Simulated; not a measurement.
Pd:
```
CELL_PARAMETERS angstrom
      2.62683     0.00000     0.00000
     -1.31342     2.27490     0.00000
      0.00000     0.00000    26.00000
ATOMIC_POSITIONS crystal
  Pd 0.00000 0.00000 0.50000
```
The layer is periodic in x and y and isolated along z.

Relaxed with PBE. Special points in fractions of this cell's reciprocal vectors: Γ (0.000, 0.000, 0.000); M (0.500, 0.000, 0.000); K (0.333, 0.333, 0.000).

Problem. List the band energies nearest the Fermi level at these points for plane-wave PAW PBE.

Solution. In eV from the Fermi level; about four levels below and three above (degenerate sets whole), none deeper than 8.9 eV; … stands for higher levels left out; points with the same levels are listed once.

```tsv
k	below	above
Γ	-4.99 -2.29 -2.29 -1.45	0.14 0.14 2.13
M	-4.65 -2.88 -0.43 -0.36	0.92 3.83 …
K	-2.35 -2.35 -1.97 -1.97 -0.37	…
```

Space group P6/mmm (flat triangular-type). The layer was typed in or built on a layer type; whether it exists free-standing was not checked. It is flat by the symmetry kept. The cell was relaxed with PBE under the symmetry of its start; its stability against distortions is not shown here. The workflow began spin-polarised and lost its moments. The cell computed holds one atom, so no antiferromagnetic order was within reach. Spin–orbit coupling is left out wherever it is not named.

Potentials: the later of the program's two PAW sets.
